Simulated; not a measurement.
Se (simple cubic, Pm-3m) at seven volumes, DFT-PBEsol with PAW potentials, scaled uniformly. One row is withheld.

```
V (Å³/atom)  P (GPa)
-----------  -------
19.647          9.47
20.295          5.79
20.943          2.65
21.591          0.00
22.238         -2.25
22.886         -4.16
23.534             ?
```

Fit the shown pressures and predict the withheld one.

Third-order Birch–Murnaghan: P = (3/2)B₀(x^(7/2) − x^(5/2))[1 + (3/4)(B′ − 4)(x − 1)] with x = (V₀/V)^(2/3). Least squares on the six rows gives V₀ = 21.591 Å³/atom, B₀ = 81.34 GPa, B′ = 4.45. At V = 23.534, x = 0.9442 and P = -5.79 GPa. The run itself gave -5.78 GPa.

The workflow started from a Materials Project entry (that database holds measured and hypothetical structures alike); the Crystallography Open Database copy checked does not list it. It is not the phase usual at ambient conditions (space group No. 152). Symmetry was held in the PBEsol relaxation; whether a distortion lowers the energy is not shown.

Potentials: the earlier of the program's two PAW sets. The files were generated under PBE; for other functionals the program regenerates the frozen cores, and for LDA and PBEsol the local potential too.
